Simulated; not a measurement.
With the unnamed program at the PBEsol level (PAW), SiC in the rock salt structure (Fm-3m) relaxes to a = 4.033 Å. C has 6 nearest neighbours from 2.02 Å (octahedral). Its formation energy from the elements is 0.39 eV/atom, with no fitted shifts.

Electronic character: metallic (no gap).

An equation-of-state fit gives a bulk modulus of 257 GPa. The relaxed-ion elastic constants in GPa are C11 = 429, C12 = 173, C44 = 323. The elastic constants imply a Debye temperature near 1200 K. The highest mode at Γ lies at 420 cm^-1.

This is a known high-pressure phase of the composition, computed here at zero pressure and temperature. The PBEsol relaxation kept the symmetry of its start; its stability against distortions is not shown here. Its formation energy is positive at this level, so the cell may be metastable or incomplete. As this level gives no gap, shear constants depend on the k-mesh and smearing (Fermi–Dirac, 0.1 eV here). As this level gives no gap, phonon frequencies hold no LO–TO term and depend on the k-mesh and smearing (Fermi–Dirac, 0.1 eV here). On the denser mesh and wider smearing of the elastic run this cell carries a stress of 0.3 GPa. The references are the lowest solids computed at this level, not always the standard phases.

Potentials: the later of the program's two PAW sets.
